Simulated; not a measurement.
Hg:
```yaml
crystal:
  lattice:
    - [1.78759, 1.03207, 2.25504]
    - [-1.78759, 1.03207, 2.25504]
    - [0.00000, -2.06414, 2.25504]
  atoms:
    - { symbol: Hg, position: [0.00000, 0.00000, 0.00000] }
```

Relaxed with PBE+D3(BJ). Special points in fractions of this cell's reciprocal vectors: Γ (0.000, 0.000, 0.000); T (0.500, 0.500, 0.500); H2 (0.694, 0.306, 0.500); H0 (0.500, -0.306, 0.306); L (0.500, 0.000, 0.000); S0 (0.403, -0.403, 0.000); S2 (0.597, 0.000, 0.403); F (0.500, 0.000, 0.500).

Problem. List the band energies nearest the Fermi level at these points for plane-wave PAW PBE+D3(BJ).

Solution. In eV from the Fermi level; about four levels below and at most two above, none at L (degenerate sets below whole), none deeper than 8.9 eV; … stands for higher levels left out; points with the same levels are listed once.

```tsv
k	below	above
Γ	-7.54 -7.54 -6.27 -6.17 -6.17	11.46 …
T	-7.15 -7.15 -5.53 -5.53	0.17 1.28 …
H2	-7.24 -6.60 -6.59 -5.73	0.64 2.56 …
L	-6.28 -5.92 -2.35 -1.73	…
S0	-6.23 -6.03 -5.86 -0.44	1.03 …
F	-7.73 -6.14 -5.98 -5.46	0.07 0.51 …
```

Space group R-3m (simple rhombohedral). The cell was relaxed with PBE+D3(BJ) under the symmetry of its start. One elastic run at this level gave a slightly negative shear eigenvalue, but shear constants of metals are sensitive to the k-mesh, so this doesn't settle whether the phase is mechanically stable. The substance is a gas or liquid at ambient conditions; this is its low-temperature solid. The pairwise dispersion correction was not fitted to metals. Spin–orbit coupling is left out wherever it is not named.

Potentials: the later of the program's two PAW sets.
